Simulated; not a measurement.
## Zn$_{2}$Hg$_{2}$OF$_{6}$: levels and charges under dearer methods

A database entry relaxed whole under r2SCAN at zero pressure (Fd-3m, No. 227):

```
CELL_PARAMETERS angstrom
0.00000 5.21423 5.21423
5.21423 0.00000 5.21423
5.21423 5.21423 0.00000
ATOMIC_POSITIONS crystal
Zn 0.62500 0.62500 0.62500
Zn 0.12500 0.62500 0.62500
Zn 0.62500 0.62500 0.12500
Zn 0.62500 0.12500 0.62500
Hg 0.12500 0.12500 0.12500
Hg 0.62500 0.12500 0.12500
Hg 0.12500 0.12500 0.62500
Hg 0.12500 0.62500 0.12500
O 0.00000 0.00000 0.00000
O 0.25000 0.25000 0.25000
F 0.54957 0.95043 0.95043
F 0.70043 0.29957 0.70043
F 0.95043 0.54957 0.54957
F 0.29957 0.70043 0.29957
F 0.95043 0.54957 0.95043
F 0.70043 0.70043 0.29957
F 0.54957 0.95043 0.54957
F 0.29957 0.29957 0.70043
F 0.70043 0.29957 0.29957
F 0.95043 0.95043 0.54957
F 0.29957 0.70043 0.70043
F 0.54957 0.54957 0.95043
```

Its volume is 12.89 Å³ an atom, +2.8 % against the entry's 12.54, a cell as deposited in COD (1975).

Single points on this cell with plane-wave PAW DFT (r2SCAN 500 eV, hybrids 420 eV; fermi-dirac occupations of width 0.020 eV; no moments): r2SCAN on a 6×6×6 Γ-centred mesh; r2SCAN with spin-orbit coupling on a 6×6×6 Γ-centred mesh; HSE06 on a 4×4×4 Γ-centred mesh; PBE0 on a 4×4×4 Γ-centred mesh.

Task: How do gap, pressure and charges move from level to level?

Result: The runs give:

```csv
level,"gap (eV), or kind",pressure (GPa),Bader charge of Zn (e),Bader charge of Hg (e),Bader charge of O (e),Bader charge of F (e)
r2SCAN,1.32,0.0,+1.53,+1.22,-0.93,-0.76
r2SCAN with spin-orbit coupling,1.15,-0.2,+1.53,+1.21,-0.93,-0.76
HSE06,2.56,1.4,+1.54,+1.27,-0.97,-0.77
PBE0,3.29,1.2,+1.54,+1.27,-0.98,-0.77
```

Under r2SCAN the gap is 1.32 eV, over mesh and band path. HSE06 moves it by +1.24 eV and PBE0 by +1.97 eV; PBE0 keeps its exact exchange at long range, which widens the gap over HSE06's by 0.73 eV on their common mesh. Spin-orbit coupling moves the r2SCAN gap by -0.17 eV, which the hybrid values lack.

Caveats: the relaxation kept the start's symmetry; HSE06 is read on its mesh and at the zone's corners, PBE0 on its mesh alone; hybrid pressures are good to a few tenths of a GPa; pressure is positive in compression.

Run times: 5 timed runs behind this (inputs of 22 atoms) took 40 s to 4.8 min of wall time each (median 77 s), on 6 threads of AMD EPYC 9R45 (Zen 5). Launch command: `dft run input.yaml --threads 6 --pin off --max-ram 14336MiB --backend cpu --events-out ev --progress --plain --runs-dir out`. The hosts were shared with other jobs. The program was a development build.
